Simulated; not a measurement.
Rb2PdF6 (space group Fm-3m)

```
CELL_PARAMETERS angstrom
      0.00000     4.28163     4.28163
      4.28163     0.00000     4.28163
      4.28163     4.28163     0.00000
ATOMIC_POSITIONS crystal
  Rb 0.75000 0.75000 0.75000
  Rb 0.25000 0.25000 0.25000
  Pd 0.00000 0.00000 0.00000
  F  0.77624 0.77624 0.22376
  F  0.22376 0.22376 0.77624
  F  0.22376 0.77624 0.77624
  F  0.77624 0.22376 0.22376
  F  0.77624 0.22376 0.77624
  F  0.22376 0.77624 0.22376
```

E(V) scan at fixed shape, V₀ the volume above. The atoms relax within the cell's symmetry.

Computed with PBEsol (plane waves to 420 eV, PAW, scalar-relativistic). k mesh 7×7×7 (Γ-centred), Fermi-Dirac smearing 0.05 eV. The energy includes the smearing's −TS. Stress and pressure are positive under compression. Rb2PdF6 is run without spin polarisation and with no Hubbard U. Rb2PdF6 was relaxed with its symmetry unable to fall. ΔE is measured from the relaxed starting cell.

| V (Å³/cell) | ΔE (kJ/mol of atoms) | P (GPa) |
|---|---|---|
| 141.29 | ? | 2.48 |
| 145.21 | 0.61 | 1.69 |
| 149.14 | ? | 1.06 |
| 153.06 | 0.06 | 0.48 |
| 156.98 | 0.00 | 0.00 |
| 160.91 | 0.05 | -0.39 |
| 164.83 | 0.20 | -0.71 |
| 168.76 | 0.43 | -1.03 |
| 172.68 | 0.73 | -1.29 |

Task: Some entries are withheld; supply them.

Result: 
- 141.29, ΔE (kJ/mol of atoms): 1.16
- 149.14, ΔE (kJ/mol of atoms): 0.26

(A scan under strain: stresses follow from slopes of the energy per volume, elastic moduli from its curvatures.)
